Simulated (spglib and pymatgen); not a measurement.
Space group P4/nmm, origin choice 1 (No. 129); a = 3.726 Å, b = 3.726 Å, c = 8.746 Å, α = 90.00°, β = 90.00°, γ = 90.00°

| atom | site | symmetry | x | y | z |
|---|---|---|---|---|---|
| Lu | 2c | 4mm | 0.0000 | 0.5000 | 0.3760 |
| Br | 2c | 4mm | 0.5000 | 0.0000 | 0.1864 |
| O | 2b | -4m2 | 0.5000 | 0.5000 | 0.5000 |

**Question.** Expand the sites to the full conventional cell.

**Answer.** 6 atoms, in fractional coordinates:

| atom | x | y | z |
|---|---|---|---|
| Lu | 0.0000 | 0.5000 | 0.3760 |
| Lu | 0.5000 | 0.0000 | 0.6240 |
| Br | 0.0000 | 0.5000 | 0.8136 |
| Br | 0.5000 | 0.0000 | 0.1864 |
| O | 0.0000 | 0.0000 | 0.5000 |
| O | 0.5000 | 0.5000 | 0.5000 |

Coordinates from mp-973981 of the Materials Project (computed, not measured). Analysis: spglib and pymatgen, 0.01 Å.
